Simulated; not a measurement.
InPS4:
```
CELL_PARAMETERS angstrom
     -2.92913     2.92913     4.57576
      2.92913    -2.92913     4.57576
      2.92913     2.92913    -4.57576
ATOMIC_POSITIONS crystal
  S  0.35815 0.43517 0.53027
  S  0.56483 0.09510 0.92299
  S  0.90490 0.82788 0.46973
  S  0.17212 0.64185 0.07701
  In 0.00000 0.00000 0.00000
  P  0.25000 0.75000 0.50000
```

This is the PBE-relaxed structure.

**Question.** All from the unnamed program at the PBE level (PAW), unless another level is named. Give the band gap.

**Answer.** 2.33 eV (indirect).

**Question.** Next, the smallest direct gap on the standard path?

**Answer.** 2.44 eV.

**Question.** What about the weight of the valence-edge state by species (Voronoi cells)?

**Answer.** S 94 %, In 4 %, P 2 %.

**Question.** And the conduction-band minimum?

**Answer.** at Γ.

**Question.** Give the weight of the conduction-edge state by species (Voronoi cells).

**Answer.** S 67 %, In 28 %, P 5 %.

Space group I-4. The workflow started from an entry of the Crystallography Open Database (COD). Whether it is the stable phase at ambient conditions was not checked. The PBE relaxation kept the symmetry of its start; whether a distortion lowers the energy is not shown. Spin–orbit coupling is left out wherever it is not named.

Potentials: the later of the program's two PAW sets.
